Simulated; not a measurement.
# HfIn4SiO6 and its competing phases

Computed with DFT PBE, scalar-relativistic, plane waves, PAW. All cells share a 420 eV cutoff and Γ-centred k meshes spaced about 0.3 Å⁻¹ or finer (0.25 for metals, 2π included). No spin polarisation.

The zero of energy is the elements' standard structures at the same level (O₂ as a molecule); no fitted shifts are applied.

These are static total energies at zero pressure. These runs have no spin–orbit coupling, which can matter for Hf.

The competitors are the elements and 14 reference phases of this chemical system (from databases or known types, among them Hf2Si, Hf3Si2, Hf5Si3, HfO2, HfSi, HfSi2, HfSiO4, In2O3), relaxed at the same level; some compounds that the part of the Crystallography Open Database at hand lists (SiO3) aren't among them, so the margin is a lower bound.

The candidate was reached from: a relaxed cell, shaken at random and relaxed again.

Space group P1 (No. 1). a = 5.699 Å, b = 6.149 Å, c = 7.308 Å, α = 98.49°, β = 111.85°, γ = 96.55°
```tsv
atom	site	symmetry	x	y	z
Hf	1a	1	0.1179	0.0156	0.1329
In	1a	1	0.3884	0.9990	0.7289
In	1a	1	0.7587	0.0084	0.4959
In	1a	1	0.2346	0.4884	0.5330
In	1a	1	0.5965	0.4821	0.2053
Si	1a	1	0.8678	0.4403	0.8554
O	1a	1	0.5532	0.3874	0.7929
O	1a	1	0.9345	0.3848	0.6560
O	1a	1	0.9841	0.2622	0.0035
O	1a	1	0.9908	0.6981	0.9845
O	1a	1	0.0867	0.0649	0.3937
O	1a	1	0.4868	0.1088	0.2180
```

**Question.** Is it stable, and against what?

**Answer.** Not stable. Its formation energy is -1.818 eV/atom. The lowest competing mixture at this composition is this:

```json
{"phase": "In", "space group": "-", "source": "element", "share of atoms": "0.2222", "ΔE_f (eV/atom)": "-0.0017"}
{"phase": "In2O3", "space group": "Ia-3 (No. 206)", "source": "Materials Project", "share of atoms": "0.2778", "ΔE_f (eV/atom)": "-1.556"}
{"phase": "HfSiO4", "space group": "I4_1/amd (No. 141)", "source": "COD", "share of atoms": "0.5000", "ΔE_f (eV/atom)": "-3.138"}
```

The lowest database cell of In (-0.0017) lies slightly below the reference, hence the non-zero entry.

The mixture lies at -2.002 eV/atom, and the candidate lies at least 184 meV/atom above it (183 meV/atom from unrounded values). The candidate matches no cell in the subsets of the Crystallography Open Database and the Materials Project at hand. Phonons aren't part of this comparison.
